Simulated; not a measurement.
Relaxed Mg3Sb2 (A-La2O3 type, space group P-3m1):

```
CELL_PARAMETERS angstrom
      4.55062     0.00000     0.00000
     -2.27531     3.94095     0.00000
      0.00000     0.00000     7.18045
ATOMIC_POSITIONS crystal
  Sb 0.33333 0.66667 0.22415
  Sb 0.66667 0.33333 0.77585
  Mg 0.00000 0.00000 0.00000
  Mg 0.33333 0.66667 0.63260
  Mg 0.66667 0.33333 0.36740
```

In each cell atom 1 (Sb, nearest neighbour Mg at 2.821 Å; its periodic images, 4.6 Å or more away, move with it) moves by s·(0.577, 0.577, 0.577) (along Cartesian [111]), the rest being held.

All values below come from PBEsol (plane waves to 420 eV, PAW, scalar-relativistic). k mesh 10×10×6 (Γ-centred), Fermi-Dirac smearing 0.05 eV. E stands for the smeared free energy. Mg3Sb2 was relaxed with its symmetry unable to fall. Spin-orbit coupling is left out, though Sb is heavy. The PAW data are the program's earlier set. The zero of ΔE is the undisplaced structure.

```csv
s (Å),ΔE (meV/cell)
-0.280,withheld
-0.224,104.8
-0.168,59.5
-0.112,26.7
-0.056,6.7
0.000,0.0
0.056,6.9
0.112,27.9
0.168,63.4
0.224,114.0
0.280,180.0
```

Fit a polynomial form (powers 2, 3, 4) to the given rows and predict ΔE at s = -0.280.

Least squares on the 10 given rows: ΔE = (2176)·s² + (408.4)·s³ + (74.71)·s⁴, in meV/cell with s in Å; root-mean-square residual 0.03 meV/cell. At -0.280 the fit gives 162.1 meV/cell; the calculation gives 162.4 meV/cell, so the extrapolation is off by -0.3 (-0.2 %). The quadratic term alone would give 170.6 meV/cell.

(For displaced atoms, the force is minus the slope of the energy, and its curvature is a force constant, which sets phonon frequencies.)
